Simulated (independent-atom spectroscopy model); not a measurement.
Electron backscattering and penetration of Cs₂KYCl₆

Material: Cs₂KYCl₆, density 2.752 g/cm³ (from a DFT-relaxed cell). Monte Carlo simulation with 6000 electron tracks, free-atom Dirac elastic cross sections and the Joy-Luo stopping power; no straggling, secondaries or channelling.

Beam tilt 60° from the normal.

```
beam (keV)  backscatter coefficient  mean exit energy / beam energy  depth holding 99 % of tracks (nm)  median deposition depth (nm)  radius holding 90 % of exits (nm)
         3                     0.50                            0.75                                150                            36                                 94
         7                     0.51                            0.77                                550                           140                                340
        25                     0.52                            0.79                               4400                          1200                               2700
```

Run: 1.0 s of CPU time on 1 thread of Intel(R) Xeon(R) Processor @ 2.60GHz (shared host), peak memory 0.87 GiB.
